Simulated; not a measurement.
Starting cell, hypothetical YbSi2 (fluorite):

```xyz
3
Lattice="0.0000 3.2285 3.2285 3.2285 0.0000 3.2285 3.2285 3.2285 0.0000" Properties=species:S:1:pos:R:3 pbc="T T T"
Yb     0.0000     0.0000     0.0000
Si     1.6142     1.6142     1.6142
Si     4.8427     4.8427     4.8427
```

Scan: atom 1 (Yb, nearest neighbour Si at 2.796 Å; its periodic images, 4.6 Å or more away, move with it) is displaced towards the nearest neighbour, direction (-0.577, -0.577, -0.577) in Cartesian axes, by s. The other atoms stay.

Calculation: PBE (plane waves to 420 eV, PAW, scalar-relativistic). k mesh 10×10×10 (Γ-centred), Fermi-Dirac smearing 0.05 eV. E stands for the smeared free energy. With partly filled bands, energies and forces of such displacements shift with the k mesh and the smearing. YbSi2 is run without spin polarisation. YbSi2 was placed on the fluorite prototype; in this space group it isn't among the measured cells at hand, so it is a hypothetical phase, unless it forms under other conditions. YbSi2 was relaxed with its symmetry unable to fall. The filling of the f shell was not checked against other fillings, so treat energies with care. The zero of ΔE is the undisplaced structure. The last digit holds for this mesh only.

```tsv
s (Å)	ΔE (meV/cell)
-0.560	1677.2
-0.448	withheld
-0.336	534.2
-0.224	227.9
-0.112	55.5
0.000	0.0
0.112	55.5
0.224	227.9
0.336	534.2
0.448	withheld
0.560	1677.2
```

### Question
Fit an even polynomial form (powers 2, 4) to the given rows and predict ΔE at s = -0.448.

### Answer
Least squares on the 9 given rows: ΔE = (4386)·s² + (3068)·s⁴, in meV/cell with s in Å; root-mean-square residual 0.06 meV/cell. At -0.448 the fit gives 1003.9 meV/cell; the calculation gives 1003.6 meV/cell, so the interpolation is off by 0.3 (+0.0 %). The quadratic term alone would give 880.3 meV/cell.

(A displaced cell: forces are minus the slopes of the energy, force constants its curvatures, and phonons follow from these.)
